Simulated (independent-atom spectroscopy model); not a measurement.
k-ratios are calculated against notional pure-element standards by Monte Carlo with 8000 tracks; absorption is included, secondary fluorescence is not, and H to Be give no line.

Question: At 10 keV and take-off angle 40° a compound of density 6.925 g/cm³ gives the k-ratios Cr Kα 0.190, Au Mα 0.550, S Kα 0.221. It holds only these elements. What is its simplest formula?

Answer: The composition follows by iterating the matrix correction: CrAuS₂, with mass fractions Cr 16.6 %, Au 62.9 %, S 20.5 %. The matrix corrections, mass fraction over k-ratio, are Cr 0.87, Au 1.14, S 0.93; the escaping fractions of the generated X-rays are Cr 0.96, Au 0.89, S 0.81.

Run: 0.97 s of CPU time on 1 thread of Intel(R) Xeon(R) Processor @ 2.60GHz (shared host), peak memory 0.87 GiB. The time includes the standards where they had not yet been cached.
